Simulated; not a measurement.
HfO₂:
Space group P4₂/mnm (No. 136); a = b = 4.840 Å, c = 3.225 Å, α = β = γ = 90.00°

```tsv
atom	site	symmetry	x	y	z
Hf	2a	m.mm	0.0000	0.0000	0.0000
O	4f	m.2m	0.3055	0.3055	0.0000
```

Relaxed at zero pressure with plane-wave PAW HSE06.

### Question
The volume is raised by 9 % and shape and atoms relax at that volume. What pressure results, and how do the axes share the change?

### Answer
-15.6 GPa; a 3.6 %, b 3.6 %, c 1.6 %; the energy rises by 60 meV/atom.

### Question
The gap sampled on the k-mesh is 5.65 eV before. And after?

### Answer
5.42 eV.

### Question
Give the new structure.

### Answer

Space group P4₂/mnm (No. 136); a = b = 5.0119 Å, c = 3.2776 Å, α = β = γ = 90.00°

| atom | site | symmetry | x | y | z |
|---|---|---|---|---|---|
| Hf | 2a | m.mm | 0.0000 | 0.0000 | 0.0000 |
| O | 4f | m.2m | 0.3078 | 0.3078 | 0.0000 |

The phase is kept; no other phase was compared at this pressure.

Space group P4_2/mnm (rutile). The workflow started from a Materials Project entry (that database holds measured and hypothetical structures alike); the Crystallography Open Database copy checked does not list it. It is not the phase usual at ambient conditions (monoclinic, space group No. 14). Symmetry was held in the HSE06 relaxation; whether a distortion lowers the energy is not shown. The run is not spin-polarised. Scalar-relativistic: spin–orbit coupling is off unless named, which matters more the heavier the elements.

Potentials: the earlier of the program's two PAW sets. The files were generated under PBE; for other functionals the program regenerates the frozen cores, and for LDA and PBEsol the local potential too.
